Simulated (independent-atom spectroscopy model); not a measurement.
Simulated for a thin foil from relativistic binary-encounter-Bethe cross sections with tabulated yields, Coster-Kronig feeding and branching; no absorption or detector response. Only a fixed set of main lines is modelled (Kα, Kβ; from Sc Lℓ, Lη, Lα, Lβ1-4,6,15, Lγ1-3; from Gd Mα and Mβ, which are rough), and Siegbahn partners within 80 eV are merged at their weighted mean. Lines under 0.5 % are left out. Conditions: 300 keV beam, spectrum up to 20 keV.

Q: Which composition gives this spectrum?

| energy (keV) | relative intensity |
| --- | --- |
| 1.120 | 4.7 |
| 1.155 | 1.8 |
| 1.282 | 100.0 |
| 1.317 | 42.3 |
| 1.384 | 5.9 |
| 2.767 | 2.0 |
| 2.957 | 0.60 |
| 3.133 | 53.0 |
| 3.317 | 20.5 |
| 3.389 | 5.2 |
| 3.528 | 5.3 |
| 3.718 | 2.1 |
| 3.951 | 0.97 |
| 3.954 | 2.8 |
| 4.331 | 0.90 |
| 4.465 | 72.7 |
| 4.827 | 32.5 |
| 4.897 | 12.8 |
| 4.994 | 0.63 |
| 5.157 | 11.5 |
| 5.531 | 5.2 |
| 5.804 | 2.9 |
| 10.532 | 87.8 |
| 11.724 | 12.8 |

In this model the signal per atom, relative to the largest, is 0.943 for the peak at 1.282, 1.00 for the peak at 3.133, 0.914 for the peak at 4.465.

A. Ba₂CdAs₂
B. Ba₂Cd₂As₃
C. Ba₃Cd₂As₄
D. BaCd₂As₂

A: C. Assignments: 1.120 As Lℓ, 1.155 As Lη, 1.282 As Lα1,2, 1.317 As Lβ1, 1.384 As Lβ3,4, 2.767 Cd Lℓ, 2.957 Cd Lη, 3.133 Cd Lα1,2, 3.317 Cd Lβ1, 3.389 Cd Lβ3,4, 3.528 Cd Lβ2,15, 3.718 Cd Lγ1, 3.951 Cd Lγ2,3, 3.954 Ba Lℓ, 4.331 Ba Lη, 4.465 Ba Lα1,2, 4.827 Ba Lβ1, 4.897 Ba Lβ3,4, 4.994 Ba Lβ6, 5.157 Ba Lβ2,15, 5.531 Ba Lγ1, 5.804 Ba Lγ2,3, 10.532 As Kα1,2, 11.724 As Kβ1,3. Intensity over signal per atom gives As 100.0/0.943 ≈ 110, Cd 53.0/1.00 ≈ 53, Ba 72.7/0.914 ≈ 80, in the ratio 4 : 2 : 3.
